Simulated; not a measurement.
## Structure search for NaAl

Theory: DFT PBE, scalar-relativistic, plane waves, PAW. All cells share a 420 eV cutoff and Γ-centred k meshes spaced at most about 0.3 Å⁻¹ (about 0.25 or finer for metals, 2π included). No spin polarisation.

Energies over the elements count from the elements' standard structures at the same level, with no fitted energy shifts.

Temperature and zero-point effects are left out. The comparison covers the computed candidates alone.

Invented guesses were relaxed alike, and ends that match in structure were merged. ΔE counts from the first row. Coordination counts all near atoms (those within 1.25 times the shortest distance at each site; a plus sign parts nearer from farther groups). The ends were matched against large subsets of the Crystallography Open Database and the Materials Project, so a missing match doesn't prove that a structure is unreported.

```tsv
#	reached from	type and space group	atoms	Å³/atom	coordination	ΔE (meV/atom)	gap on mesh (eV)	in databases
1	a relaxed cell, shaken at random and relaxed again	Pmmn (No. 59)	4	25.1	Na 7+4, Al 11	0	0.00	no match
2	CoTe type (P6_3/mmc)	P6_3/mmc (No. 194)	4	22.4	Na 12, Al 12	106	0.00	no match
3	caesium chloride type (Pm-3m)	caesium chloride, Pm-3m (No. 221)	2	23.5	Na 8+6, Al 8+6	196	0.00	no match
4	rock salt type (Fm-3m)	rock salt, Fm-3m (No. 225)	2	29.0	Na 6, Al 6	499	0.00	no match
```

The lowest: Space group Pmmn (No. 59), orthorhombic, a = 3.031 Å, b = 4.069 Å, c = 8.147 Å. Around Na lie 2 Na at 3.03 Å and 5 Al at 3.25–3.30 Å; around Al lie 4 Al at 2.78 Å, 2 Al at 3.03 Å and 5 Na at 3.25–3.30 Å. Its energy over the elements is +0.14 eV/atom. The separate elements lie lower, so it is unstable against them. An observed structure of this formula, if there is one, may be missing.

```xyz
4
Lattice="3.0313 0.0000 0.0000 0.0000 4.0689 0.0000 0.0000 0.0000 8.1469" Properties=species:S:1:pos:R:3 pbc="T T T"
Na    0.0000    0.0000    5.4661
Na    1.5156    2.0345    2.6809
Al    1.5156    2.0345    7.5774
Al    0.0000    0.0000    0.5696
```

The second: Space group P6_3/mmc (No. 194), hexagonal, a = 3.079 Å, c = 10.935 Å. Around Na lie 6 Na at 3.08 Å and 6 Al at 3.26 Å; Al is surrounded by 6 Al at 3.08 Å and 6 Na at 3.26 Å. Counting all near atoms, the first has Na 7+4, Al 11 and the second has Na 12, Al 12. Cells relaxed within their symmetry can be saddle points.

```cif
data_structure
_symmetry_space_group_name_H-M 'P6_3/mmc'
_symmetry_Int_Tables_number 194
_cell_length_a 3.0786
_cell_length_b 3.0786
_cell_length_c 10.9349
_cell_angle_alpha 90.000
_cell_angle_beta 90.000
_cell_angle_gamma 120.000
_cell_volume 89.75
loop_
_atom_site_label
_atom_site_type_symbol
_atom_site_symmetry_multiplicity
_atom_site_Wyckoff_symbol
_atom_site_fract_x
_atom_site_fract_y
_atom_site_fract_z
_atom_site_occupancy
Na1 Na 2 a 0.00000 0.00000 0.00000 1
Al1 Al 2 c 0.33333 0.66667 0.25000 1
```

Some types were kept out of the candidates beforehand, so the set may lack a known form.
